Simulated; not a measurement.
Data:

AlP (CsCl type, Pm-3m), a = 3.091 Å, b = 3.091 Å, c = 3.091 Å, α = 90.00°, β = 90.00°, γ = 90.00°.

This is the PBEsol-relaxed structure.

Q: All from DFT-PBEsol with PAW potentials, unless another level is named. Estimate the bulk modulus (Birch–Murnaghan fit).

A: 994 kbar.

Q: Predict the elastic constants (relaxed ions, GPa).

A: C11 = 82.7, C12 = 111, C44 = 20.9.

Q: What about the highest zone-centre frequency?

A: 180 cm⁻¹.

The start of the workflow was typed in or built on a structure type; neither database checked (COD, Materials Project) lists it. It is not the phase usual at ambient conditions (space group No. 216). The PBEsol relaxation kept the symmetry of its start. At this level the phase is mechanically unstable. The volume moved by 16 % from the start of the relaxation. As this level gives no gap, shear constants depend on the k-mesh and smearing (Fermi–Dirac, 0.1 eV here). As this level gives no gap, phonon frequencies hold no LO–TO term and depend on the k-mesh and smearing (Fermi–Dirac, 0.1 eV here).

Potentials: the earlier of the program's two PAW sets. The files were generated under PBE; for other functionals the program regenerates the frozen cores, and for LDA and PBEsol the local potential too.
